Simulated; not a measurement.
Mg₃Sb₂:
```
CELL_PARAMETERS angstrom
      4.55164     0.00000     0.00000
     -2.27582     3.94183     0.00000
      0.00000     0.00000     7.17682
ATOMIC_POSITIONS crystal
  Sb 0.33333 0.66667 0.22417
  Sb 0.66667 0.33333 0.77583
  Mg 0.00000 0.00000 0.00000
  Mg 0.33333 0.66667 0.63265
  Mg 0.66667 0.33333 0.36735
```

The unnamed program at the PBEsol level (PAW) gives a gap of 0.10 eV without spin–orbit coupling, maximum at Γ, minimum off the standard path, at k = (0.000, 0.422, 0.339).

Task: What happens when spin–orbit coupling is switched on?

Result: About 0.08 eV is left on the mesh and path.

Space group P-3m1 (La2O3 or Ni2Al3 type). The PBEsol relaxation kept the symmetry of its start.

Potentials: the later of the program's two PAW sets.
